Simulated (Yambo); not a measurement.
Data:

```
WSe2
1.0
    3.28659     0.00000     0.00000
   -1.64329     2.84627     0.00000
    0.00000     0.00000    16.30000
Se W
2 1
Direct
  0.33333   0.66667   0.89661
  0.33333   0.66667   0.10339
  0.66667   0.33333   0.00000
```

Workflow: PBE (stringent potentials; pw.x of Quantum ESPRESSO, ONCV potentials, without SOC), then G0W0 in Yambo (6×6×1 Γ-centred k mesh, bands 20 to 122 and a 6 Ry block in the screening, 122 bands in G with the Bruneval-Gonze terminator, plasmon pole fitted at 27.2 eV, slab-truncated Coulomb interaction, stochastic integration of W near q = 0).

Task: Give the PBE and G0W0 gaps between the band edges found on this mesh, and say where the edges lie.

Result: Edges: K → (0.167, 0.167). PBE: 1.65 eV; G0W0: 2.31 eV. Convergence of the G0W0 settings was not tested. Without spin-orbit coupling, band edges of such heavy elements can be off by tenths of an eV.

Geometry relaxed with PBE+D3(BJ).
